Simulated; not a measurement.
One crystal and one scan (energy against volume) at two levels, PBE (plane waves to 420 eV, PAW, scalar-relativistic) and PBEsol (plane waves to 420 eV, PAW, scalar-relativistic), each from its own relaxed cell and on its own mesh. The cell shown is that of PBE.

hypothetical Ru (diamond)

```
Ru
1.0
    0.00000     2.72728     2.72728
    2.72728     0.00000     2.72728
    2.72728     2.72728     0.00000
Ru
2
Cartesian
  4.09092   4.09092   4.09092
  2.72728   2.72728   2.72728
```

Equation-of-state scan: isotropic scaling of the cell above, V₀ being its volume. Symmetry pins the atoms to their sites.

E stands for the smeared free energy. Ru is run without spin polarisation. Ru was placed on the diamond prototype; in this space group it isn't among the measured cells at hand, so it is a hypothetical phase, unless it forms under other conditions; the measured ambient cells at hand have space group No. 194. Ru was relaxed with its symmetry unable to fall. Percentages come from the unrounded values. Both scans cover V/V₀ from 0.900 to 1.100.

Results of PBE:

Lattice constant a (Å): 5.455
Pressure at the smallest volume (GPa): 22.0
Energy cost of the largest compression (meV/atom): 126
Energy cost of the largest expansion (meV/atom): 86
Bulk modulus B₀ (third-order Birch-Murnaghan fit) (GPa): 163.2
Pressure for 5 % compression (fit) (GPa): 9.5

**Question.** Estimate the PBEsol values.

**Answer.** 
```
quantity                                                 PBEsol     PBE − PBEsol
-------------------------------------------------------  ------  ---------------
Lattice constant a (Å)                                    5.391  +0.064 (+1.2 %)
Pressure at the smallest volume (GPa)                      24.5     -2.5 (-10 %)
Energy cost of the largest compression (meV/atom)           136       -10 (-7 %)
Energy cost of the largest expansion (meV/atom)              93        -7 (-7 %)
Bulk modulus B₀ (third-order Birch-Murnaghan fit) (GPa)   182.3    -19.1 (-10 %)
Pressure for 5 % compression (fit) (GPa)                   10.5     -1.0 (-10 %)
```

PBE gives the higher value for: lattice constant a. PBE gives the lower value for: pressure at the smallest volume; energy cost of the largest compression; energy cost of the largest expansion; bulk modulus B₀; pressure for 5 % compression. Neither level is exact: the differences show how much the result hangs on the functional.

(A scan under strain: stresses follow from slopes of the energy per volume, elastic moduli from its curvatures.)
